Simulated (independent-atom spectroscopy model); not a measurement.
Ti₄CrTe₈: ion backscattering

Material: Ti₄CrTe₈, density 6.35 g/cm³ (from a DFT-relaxed cell). Simulated ion backscattering from a thin film (Rutherford cross sections with L'Ecuyer screening, mean atomic weights, no energy loss or resonances); ideal resolution, and atoms about as light as the ion give no peak.

Conditions: 1.5 MeV ⁴He ions, scattering angle 170°.

```tsv
energy (keV)	assignment	relative intensity	kinematic factor	cross section (b/sr)
1075	Ti	8.9	0.7170	1.11
1104	Cr	2.7	0.7362	1.33
1324	Te	100.0	0.8829	6.23
```
